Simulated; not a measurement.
According to PBEsol in a plane-wave PAW code, Nb$_{2}$O$_{5}$ in the monoclinic phase (C2/c; Nb on 8f, O on 8f, O on 4e, O on 8f) relaxes to a = 12.787 Å, b = 4.886 Å, c = 5.552 Å, β = 104.4°. O on 4e has 2 nearest neighbours from 1.91 Å (bent). Its formation energy from the elements is -2.66 eV/atom, with no fitted shifts.

The Kohn–Sham gap is 2.60 eV (indirect). The screened hybrid HSE06 puts the gap at 4.04 eV. The electron mass is 0.58, 2.3, 3.0 mₑ (principal values).

The bulk modulus is 105 GPa.

The first step of the workflow began from a Materials Project structure, measured or hypothetical; the Crystallography Open Database files this formula in space group No. 15, but the cells were not matched. Whether it is the stable phase at ambient conditions was not checked. The PBEsol relaxation kept the symmetry of its start; whether a distortion lowers the energy is not shown. The run is not spin-polarised. The references are the lowest solids computed at this level, not always the standard phases (solids in place of the gases). Spin–orbit coupling is left out wherever it is not named.

Potentials: the later of the program's two PAW sets.
